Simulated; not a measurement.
# BaTiO3 with a Ba vacancy: do the settings matter for the field gradients?

Cell: a supercell of BaTiO3 (cubic perovskite type, Pm-3m) built from a refined structure from the COD, with all atoms left at the host's positions.

```yaml
crystal:
  lattice:
    - [-4.00600, 4.00600, 4.00600]
    - [4.00600, -4.00600, 4.00600]
    - [4.00600, 4.00600, -4.00600]
  atoms:
    - { symbol: Ba, position: [0.00000, 0.00000, 0.50000] }
    - { symbol: Ba, position: [0.00000, 0.50000, 0.00000] }
    - { symbol: Ba, position: [0.50000, 0.00000, 0.00000] }
    - { symbol: Ti, position: [0.00000, 0.00000, 0.00000] }
    - { symbol: Ti, position: [0.50000, 0.50000, 0.00000] }
    - { symbol: Ti, position: [0.50000, 0.00000, 0.50000] }
    - { symbol: Ti, position: [0.00000, 0.50000, 0.50000] }
    - { symbol: O, position: [0.00000, 0.25000, 0.25000] }
    - { symbol: O, position: [0.50000, 0.75000, 0.25000] }
    - { symbol: O, position: [0.50000, 0.25000, 0.75000] }
    - { symbol: O, position: [0.00000, 0.75000, 0.75000] }
    - { symbol: O, position: [0.25000, 0.00000, 0.25000] }
    - { symbol: O, position: [0.75000, 0.50000, 0.25000] }
    - { symbol: O, position: [0.75000, 0.00000, 0.75000] }
    - { symbol: O, position: [0.25000, 0.50000, 0.75000] }
    - { symbol: O, position: [0.25000, 0.25000, 0.00000] }
    - { symbol: O, position: [0.75000, 0.75000, 0.00000] }
    - { symbol: O, position: [0.75000, 0.25000, 0.50000] }
    - { symbol: O, position: [0.25000, 0.75000, 0.50000] }
```

Atom numbers follow the list; atoms alike are taken as one site, whose name carries the number of the first.

Reference run. All values are calculated (DFT, PBE, plane waves and PAW, scalar-relativistic, collinear spin, 420 eV cutoff, Γ-centred 3×3×3 k-points, Fermi–Dirac smearing 0.01 eV, cell charge -1), not measured. Start moments as typed (μB): 0 0 0 0 0 0 0 0.5 0.5 0.5 0 0.5 0.5 0 0.5 0.5 0 0.5 0.5 by atom.

**Question.** The input is changed as follows: `accuracy`: not typed → high; `hamiltonian.xc`: pbe → rpbe. What happens to V_zz (10²¹ V/m²) and η?

**Answer.** 

```tsv
site	atom	V_zz reference	η reference	V_zz changed	η changed
Ba	1	-2.38	0.00	-2.42	0.00
Ti	4	-0.085	0.00	-0.077	0.00
O	8	1.65	0.08	1.81	0.04
```

The largest change of V_zz is on O, from 1.65 to 1.81. In per cent, |V_zz| changes by +2 on Ba (all sites that start above 2). SCF iterations: 17 and 21.

On the reference run: The defect repeats with the cell of 19 atoms, so it feels its images: sites between two images don't show the values beside a lone defect, and zeros or small values of η there can come from the images' arrangement. O carries a gradient in the pure host already, so the values there aren't the defect's effect alone. This high-symmetry form of BaTiO3 is unstable when cold, to polar off-centring of Ti. The symmetry of the cell holds that distortion back, wholly or in part, and it would change the field gradients, the more the larger the distortion. A uniform background compensates the cell's charge. The defect cell has no gap above 0.1 eV on its mesh, so the values can hang on the smearing and the k-mesh. Without spin–orbit coupling (the program notes it for Ba) the gradients can shift by some per cent, and by up to a factor of two, as the program warns. The cell keeps the host's lattice, where the PBE pressure is -6 GPa (in a charged cell this depends on the convention for the mean potential). The run lost most of its start moments on O; a state with other moments may lie lower. The neighbours have not yet relaxed around the defect (largest force 0.47 eV/Å), so a real crystal will differ.

Run times: of two timed runs behind this (inputs of 19 atoms), the shorter took 87 s of wall time and the longer 1.7 min, on one thread of Arm Neoverse V1. Launch command: `dft run input.yaml --threads 1 --pin off --max-ram 3072MiB --backend cpu --events-out ev --progress --plain --runs-dir out`. The machines were shared, and the program was a development build.
